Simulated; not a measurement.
# AcI (space group P6_3/mmc, from a cell of LaI)

The computed numbers are results of PBEsol, scalar-relativistic (no spin polarisation) in a plane-wave PAW code at 600 eV, Γ-centred 10×10×4 mesh, 0.05 eV Gaussian smearing; PAW files: the program's generated set soft_2.

Space group P6_3/mmc (No. 194). a = 3.988 Å, b = 3.988 Å, c = 10.207 Å, α = 90.00°, β = 90.00°, γ = 120.00°
```tsv
atom	site	symmetry	x	y	z
Ac	2a	-3m.	0.0000	0.0000	0.0000
I	2c	-6m2	0.3333	0.6667	0.2500
```

The structure was built from a prototype; whether the compound forms in it isn't claimed.

Question: Which orbitals carry the states at the Fermi level, and how many states are there?

Answer: Within 0.1 eV of it: Ac 6d 80 %, Ac 5f 10 % (shares among the projected shells). The Fermi level sits on a steep edge: the density of states is 0.9, 1.4 and 1.9 states/eV per cell at −0.1, 0 and +0.1 eV.

Density of states (tetrahedra, averaged over 0.4 eV; states/eV per cell of 4 atoms; energy in eV from the Fermi level; projections on Löwdin-orthogonalised atomic orbitals, summed over sites):

```
    E  total  Ac 6d  Ac 5f  I 5p  Ac 7s  I 5s
-5.65    5.6    0.9    0.2   4.0    0.3   0.0
-5.25    4.4    0.6    0.2   3.3    0.1   0.0
-4.85    3.8    0.3    0.1   3.1    0.0   0.0
-4.45    3.8    0.4    0.1   3.2    0.0   0.0
-4.05    3.6    0.3    0.1   3.1    0.0   0.0
-3.65    1.8    0.1    0.1   1.6    0.0   0.0
-3.25    0.1    0.0    0.0   0.0    0.0   0.0
-2.85    0.0    0.0    0.0   0.0    0.0   0.0
-2.45    0.1    0.0    0.0   0.0    0.0   0.0
-2.05    0.2    0.1    0.0   0.0    0.1   0.0
-1.65    0.8    0.6    0.0   0.0    0.1   0.0
-1.25    3.2    2.6    0.1   0.1    0.3   0.0
-0.85    2.7    2.1    0.1   0.1    0.2   0.0
-0.45    2.3    1.8    0.1   0.1    0.2   0.0
-0.05    1.3    1.0    0.1   0.0    0.1   0.0
 0.35    3.3    2.2    0.5   0.1    0.3   0.0
 0.75    3.7    2.3    0.5   0.1    0.4   0.1
 1.15    4.0    2.4    0.6   0.1    0.4   0.1
 1.55    7.4    4.6    1.0   0.3    0.5   0.3
 1.95    4.8    2.5    1.0   0.2    0.3   0.1
 2.35    5.9    2.6    1.7   0.4    0.4   0.1
 2.75    6.6    2.9    2.3   0.4    0.3   0.1
 3.15    7.6    2.3    3.6   0.5    0.3   0.1
 3.55    9.3    1.9    6.0   0.4    0.2   0.1
 3.95    9.6    1.8    6.3   0.6    0.2   0.1
 4.35   11.7    1.4    9.2   0.4    0.1   0.1
```

A formal count (Ac³⁺, I⁻) leaves 2 electrons a formula unit beyond the anions' closed shells. They go into the bands above the anion p states, which fits the metal found.

Spin–orbit coupling, which matters for such heavy elements, is left out.

The PBEsol single point behind this (4 atoms in its input) took 39 s of wall time on 4 threads of Arm Neoverse V2. The command was `dft run input.yaml --threads 4 --pin off --max-ram 4096MiB --backend cpu --events-out ev --progress --plain --runs-dir out`. The host was shared with other jobs. The program was a development build.
